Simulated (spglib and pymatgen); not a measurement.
# CdTe: a form to analyse

A powder of CdTe is hexagonal.

Simulated powder pattern, Cu Kα, λ = 1.54184 Å (kinematic, ideal powder, no thermal factors, no anomalous dispersion; the 18 strongest lines at most, above 1 %, up to 2θ = 90°):

```json
[
 {"2θ (°)": "22.15", "I/Imax (%)": "100"},
 {"2θ (°)": "23.40", "I/Imax (%)": "58"},
 {"2θ (°)": "25.09", "I/Imax (%)": "66"},
 {"2θ (°)": "32.44", "I/Imax (%)": "37"},
 {"2θ (°)": "38.87", "I/Imax (%)": "92"},
 {"2θ (°)": "42.18", "I/Imax (%)": "93"},
 {"2θ (°)": "45.20", "I/Imax (%)": "15"},
 {"2θ (°)": "45.87", "I/Imax (%)": "56"},
 {"2θ (°)": "46.83", "I/Imax (%)": "12"},
 {"2θ (°)": "51.51", "I/Imax (%)": "9.9"},
 {"2θ (°)": "58.69", "I/Imax (%)": "34"},
 {"2θ (°)": "61.10", "I/Imax (%)": "12"},
 {"2θ (°)": "62.44", "I/Imax (%)": "9.9"},
 {"2θ (°)": "65.67", "I/Imax (%)": "24"},
 {"2θ (°)": "70.39", "I/Imax (%)": "15"},
 {"2θ (°)": "72.66", "I/Imax (%)": "36"},
 {"2θ (°)": "75.33", "I/Imax (%)": "12"},
 {"2θ (°)": "79.02", "I/Imax (%)": "14"}
]
```

Problem. What lattice and cell parameters give these lines?

Solution. Centring P, a = 4.6333 Å, b = 4.6333 Å, c = 7.6024 Å, α = 90.00°, β = 90.00°, γ = 120.00°. Lines: 22.15° (1 0 -1 0), 23.40° (0002), 25.09° (1 0 -1 1), 32.44° (1 0 -1 2), 38.87° (1 1 -2 0), 42.18° (1 0 -1 3), 45.20° (2 0 -2 0), 45.87° (1 1 -2 2), 46.83° (2 0 -2 1), 51.51° (2 0 -2 2), 58.69° (2 0 -2 3), 61.10° (2 1 -3 0), 62.44° (2 1 -3 1), 65.67° (1 0 -1 5), 70.39° (3 0 -3 0), 72.66° (2 1 -3 3), 75.33° (3 0 -3 2), 79.02° (2 0 -2 5). The structure behind the pattern has space group P6₃mc (No. 186); the lines alone need not fix it.

Structure: Materials Project mp-12779, relaxed with DFT. (spglib and pymatgen; tolerance 0.01 Å.)
